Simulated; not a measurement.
According to plane-wave PAW r²SCAN+D4, Hg in the body-centred tetragonal structure (I4/mmm) relaxes to a = 3.810 Å, c = 3.578 Å. Hg has 8 nearest neighbours from 3.23 Å (cubic).

Electronic character: metallic (no gap).

The first step of the workflow began from a Materials Project structure, measured or hypothetical; the Crystallography Open Database copy checked does not list it. It is not the usual solid phase (space group No. 166). The cell was relaxed with r²SCAN+D4 under the symmetry of its start; its stability against distortions is not shown here. The substance is a gas or liquid at ambient conditions. The pairwise dispersion correction was not fitted to metals. Axis ratios of metals converge slowly with the k-mesh, so a and c are less sure than the volume. Scalar-relativistic: spin–orbit coupling is off unless named, which matters more the heavier the elements.

Potentials: the later of the program's two PAW sets.
